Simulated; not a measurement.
With r²SCAN+D4 in a plane-wave PAW code, Ba in the nearly bcc (W type) structure (Fmmm) relaxes to a = 5.054 Å, b = 7.118 Å, c = 7.146 Å.

Electronic character: metallic (no gap).

The cell lies within 0.08 Å of space group Im-3m (bcc (W type)), so the lower symmetry may be a remainder of the relaxation. The r²SCAN+D4 relaxation kept the symmetry of its start. The pairwise dispersion correction was not fitted to metals. Axis ratios of metals converge slowly with the k-mesh, so a and c are less sure than the volume. Scalar-relativistic: spin–orbit coupling is off unless named, which matters more the heavier the elements.

Potentials: the later of the program's two PAW sets.
